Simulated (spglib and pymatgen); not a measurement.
YCo3B2 structure problem

```
YCo3B2
1.0
    5.03287     0.00000     0.00000
   -2.51643     4.35859     0.00000
    0.00000     0.00000     2.92939
Y Co B
1 3 2
Direct
  0.00000   0.00000   0.00000
  0.50000   0.00000   0.50000
  0.50000   0.50000   0.50000
  0.00000   0.50000   0.50000
  0.33333   0.66667   0.00000
  0.66667   0.33333   0.00000
```

Q: Compute the reciprocal basis b1, b2, b3 (a_i·b_j = 2π δ_ij).

A: rows in 1/Å:
```
1.2484  0.7208  0.0000
0.0000  1.4416  0.0000
0.0000  0.0000  2.1449
```

Zone volume 3.860 Å⁻³.

Q: Reduce the Γ-centred 10×10×15 Monkhorst–Pack mesh by symmetry and time reversal: how many points are left?

A: 112 of 1500.

Q: Give a standard band path and its points in this reciprocal basis.

A: One answer among several that fit: the path of Hinuma et al. (seekpath, lattice type hP2): Γ–M, M–K, K–Γ, Γ–A, A–L, L–H, H–A, L–M, H–K.

```tsv
point	k1	k2	k3
Γ	0.0000	0.0000	0.0000
M	0.5000	0.0000	0.0000
K	0.3333	0.3333	0.0000
A	0.0000	0.0000	0.5000
L	0.5000	0.0000	0.5000
H	0.3333	0.3333	0.5000
```

Structure: Materials Project mp-5019, relaxed with DFT. Worked out with spglib and pymatgen to 0.01 Å.
